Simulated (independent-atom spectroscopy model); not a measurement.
X-ray fluorescence of NaGdSe₂

Material: NaGdSe₂, density 5.393 g/cm³ (from a DFT-relaxed cell). Calculated with the Sherman equation for a thick sample under monochromatic light: primary fluorescence only, ideal detector. Only a fixed set of main lines is modelled (Kα, Kβ; from Sc Lℓ, Lη, Lα, Lβ1-4,6,15, Lγ1-3; from Gd Mα and Mβ, which are rough), and Siegbahn partners within 80 eV are merged at their weighted mean. Lines under 1 keV or 0.3 % are left out.

Conditions: 15 keV photons, incidence 60°, take-off 40° from the surface.

```
energy (keV)  assignment  relative intensity  depth (μm)
       6.054    Gd Lα1,2                 7.6         4.6
       6.687      Gd Lβ4                 1.1         5.6
       6.713      Gd Lβ1                 5.6         5.6
       6.832      Gd Lβ3                 1.6         5.8
       7.102   Gd Lβ2,15                 1.7         6.2
       7.790      Gd Lγ1                0.81         4.6
       8.098    Gd Lγ2,3                0.48         4.1
      11.208    Se Kα1,2               100.0         6.7
      12.494    Se Kβ1,3                17.7         7.9
      12.652      Se Kβ2                0.99         8.1
```

The depth is the 1/e sampling depth of each line in this geometry.

Problem. How do the shares of the listed intensity compare with the atomic fractions?

Solution. Se: 86.2 % of the intensity, 50.0 % of the atoms; Gd: 13.8 % of the intensity, 25.0 % of the atoms. Excitation, fluorescence yield and absorption in the matrix differ from line to line. No peak is listed for Na (not excited, outside the range or under the cut).
